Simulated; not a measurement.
Consider the following.

BaHfO$_{3}$:
```cif
data_BaHfO3
_chemical_formula_sum 'Ba1 Hf1 O3'
_space_group_name_H-M_alt 'P 1'
_space_group_IT_number 1
_cell_length_a 4.12121
_cell_length_b 4.12121
_cell_length_c 4.12121
_cell_angle_alpha 90.000
_cell_angle_beta 90.000
_cell_angle_gamma 90.000
loop_
_space_group_symop_operation_xyz
  'x, y, z'
loop_
_atom_site_label
_atom_site_type_symbol
_atom_site_fract_x
_atom_site_fract_y
_atom_site_fract_z
_atom_site_occupancy
Ba1 Ba 0.00000 0.00000 0.00000 1
Hf1 Hf 0.50000 0.50000 0.50000 1
O1 O 0.00000 0.50000 0.50000 1
O2 O 0.50000 0.50000 0.00000 1
O3 O 0.50000 0.00000 0.50000 1
```

This is the LDA-relaxed structure.

All from DFT-LDA with PAW potentials, unless another level is named. Give the static dielectric constant ε0 (ions relaxed, cell fixed).

46.9.

What about the Born charges (a third of the trace)?

Ba +2.77, Hf +5.89, O -2.89 e.

What about the electronic dielectric constant ε∞ (DFPT)?

4.77.

Space group Pm-3m (cubic perovskite). The cell was relaxed with LDA under the symmetry of its start; phonons on a q-mesh show weakly imaginary modes. No spin polarisation was allowed. Spin–orbit coupling is left out wherever it is not named.

Potentials: the later of the program's two PAW sets.
